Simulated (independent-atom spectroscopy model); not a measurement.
Electron backscattering and penetration of NaTiFeO₄

Material: NaTiFeO₄, density 4.119 g/cm³ (from a DFT-relaxed cell). Monte Carlo simulation with 6000 electron tracks, free-atom Dirac elastic cross sections and the Joy-Luo stopping power; no straggling, secondaries or channelling.

Beam tilt 0° from the normal.

```
beam (keV)  backscatter coefficient  mean exit energy / beam energy  depth holding 99 % of tracks (nm)  median deposition depth (nm)  radius holding 90 % of exits (nm)
         2                     0.20                            0.65                                 50                            17                                 26
        10                     0.19                            0.63                                660                           240                                390
        25                     0.18                            0.62                               3100                          1100                               1900
```

Run: 1.3 s of CPU time on 1 thread of Intel(R) Xeon(R) Processor @ 2.60GHz (shared host), peak memory 0.87 GiB.
